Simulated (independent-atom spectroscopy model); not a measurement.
# Angle-resolved photoemission from 2.4 nm Cr on InP

Model calculation of the angle-resolved photoelectron peak ratio of a uniform film on a substrate, with effective attenuation lengths from TPP-2M inelastic mean free paths (nominal band gaps) corrected for elastic scattering by the single-scattering albedo, Dirac-Hartree-Slater cross sections, magic-angle geometry in the dipole approximation. Angles are from the surface normal. Film Cr (6.61 g/cm³) on InP (4.81 g/cm³), photon energy 1253.6 eV, peaks Cr 2p3/2 (film) and In 3d5/2 (substrate).

Attenuation lengths: 1.03 nm for the film peak in the film, 1.19 nm for the substrate peak in the film and 1.61 nm in the substrate.

The ratio is R = R∞·[1 − exp(−d/(L_f cos θ))]/exp(−d/(L_s cos θ)), with L_f and L_s the first two lengths and R∞ = 1.427 the ratio of the bulk signals, which holds the third.

```
emission angle (°)  film/substrate ratio
                 0                  9.66
                10                  10.0
                20                  11.2
                30                  13.6
                40                  18.9
                45                  23.7
                50                  31.9
                55                  47.0
```
